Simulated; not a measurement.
Which starts lead to the lowest TaIr2PtAu3 cell?

Method: DFT PBE, scalar-relativistic, plane waves, PAW. The screen uses 420 eV, coarse Γ-centred meshes (up to 0.6 Å⁻¹ on the start cell), Gaussian smearing of 0.2 eV, tolerances of 0.08 eV/Å and 0.8 GPa and 16 steps at most, with the symmetry of each start kept. No spin polarisation. Energies are free energies per atom, good to about 0.1 eV/atom between metallic cells, end volumes are rough, and groups of ends are read at 0.1 Å.

The candidates are structure types from databases with the species swapped and random cells on Wyckoff sites, with guessed sizes.

```tsv
#	made from	sites	V start (Å³/atom)
1	random sites (P4/mmm)	Ta 1b; Ir 2g; Pt 1c; Au 1d, 2e	20.6
2	InRh3PbS2 cell (R-3m)	Ta 3a; Ir 6c; Pt 3b; Au 9e	16.1
3	random sites (P-3m1)	Ta 1a; Ir 2d; Pt 1b; Au 3f	18.0
4	random sites (P6/mmm)	Ta 1b; Ir 2e; Pt 1a; Au 3g	21.0
5	random sites (Cmmm)	Ta 2d; Ir 4k; Pt 2c; Au 4f, 2b	17.3
6	random sites (P4mm)	Ta 1b; Ir 1a, 1a; Pt 1a; Au 2c, 1b	20.4
7	random sites (R-3m)	Ta 3a; Ir 6c; Pt 3b; Au 9d	20.0
8	random sites (P4mm)	Ta 1b; Ir 2c; Pt 1b; Au 2c, 1a	21.5
9	Ba3ZnN2O cell (P4/mmm)	Ta 1b; Ir 2h; Pt 1c; Au 2g, 1d	17.9
10	random sites (C2/m)	Ta 2d; Ir 4f; Pt 2b; Au 2c, 4i	20.8
11	random sites (R-3m)	Ta 3b; Ir 6c; Pt 3a; Au 9d	16.8
12	random sites (P6/mmm)	Ta 1a; Ir 2d; Pt 1b; Au 3f	20.0
13	random sites (Cmmm)	Ta 2b; Ir 4i; Pt 2a; Au 4e, 2d	19.4
14	random sites (Cmmm)	Ta 2c; Ir 4l; Pt 2d; Au 4f, 2b	19.7
15	InCo3SnS2 cell (R-3m)	Ta 3b; Ir 6c; Pt 3a; Au 9e	14.6
16	random sites (P6/mmm)	Ta 1b; Ir 2d; Pt 1a; Au 3g	17.6
17	random sites (P4mm)	Ta 1a; Ir 2c; Pt 1b; Au 1a, 2c	19.7
18	random sites (P4/mmm)	Ta 1c; Ir 2g; Pt 1d; Au 2f, 1b	18.8
19	random sites (Cmmm)	Ta 2c; Ir 4k; Pt 2d; Au 4e, 2a	20.9
20	Ba3ZnN2O cell (P4/mmm)	Ta 1c; Ir 2h; Pt 1b; Au 2g, 1d	17.9
21	random sites (Immm)	Ta 2b; Ir 4i; Pt 2d; Au 4e, 2c	20.0
22	random sites (P-62m)	Ta 1b; Ir 2c; Pt 1a; Au 3g	17.6
```

**Question.** Which candidates end lowest after the short relaxation, and how do the others rank?

**Answer.** The lowest end, though stopped early, has space group P4mm (No. 99) and 18.1 Å³/atom; only candidate 17 reaches it. The lowest start before relaxing, candidate 12, ends 0.71 eV/atom higher, so unrelaxed energies would have misled. 1 other end lies within 0.1 eV/atom of it, so the top isn't resolved yet.

```csv
#,E start (eV/atom),E end (eV/atom),end group,V end (Å³/atom),finished,same end as
17,3.21,0.00,P4mm,18.1,stopped early,-
8,1.26,0.02,P4mm,18.1,yes,-
6,3.30,0.37,P4mm,17.6,stopped early,-
10,5.47,0.48,C2/m,17.3,stopped early,-
7,4.13,0.49,R-3m,17.5,yes,-
15,3.58,0.49,R-3m,17.5,yes,7
11,1.19,0.51,R-3m,17.8,yes,-
2,2.54,0.51,R-3m,17.9,yes,11
3,5.26,0.55,P-3m1,17.9,yes,-
20,3.67,0.66,P4/mmm,19.1,yes,-
22,1.49,0.71,P6/mmm,17.7,yes,-
12,1.15,0.71,P6/mmm,17.8,yes,22
5,3.40,0.88,Cmmm,25.8,yes,-
9,4.28,0.97,P4/mmm,21.0,yes,-
14,9.31,1.29,Cmmm,35.9,yes,-
4,9.08,1.41,P6/mmm,35.8,yes,-
21,6.65,1.50,Immm,25.3,stopped early,-
13,14.55,1.57,Cmmm,33.9,stopped early,-
1,3.72,1.67,P4/mmm,27.2,yes,-
18,2.76,1.72,P4/mmm,25.5,yes,-
19,8.56,2.00,Cmmm,32.4,stopped early,-
16,24.81,2.28,P6/mmm,41.4,yes,-
```

Energies count from the lowest end; groups are read at 0.1 Å. Cells stopped early, at the step cap or the time limit, are upper bounds. Ends are matched loosely, so a merged end can be a slightly distorted copy, and ends listed apart can be strained forms of one structure.

These runs have no spin–orbit coupling, which can matter for Au, Ir, Pt and Ta. The runs shown took about 45 CPU minutes on Arm Neoverse V1, a shared host. Some structure types and database cells were kept out of the candidates from the start, so a known form may be missing.
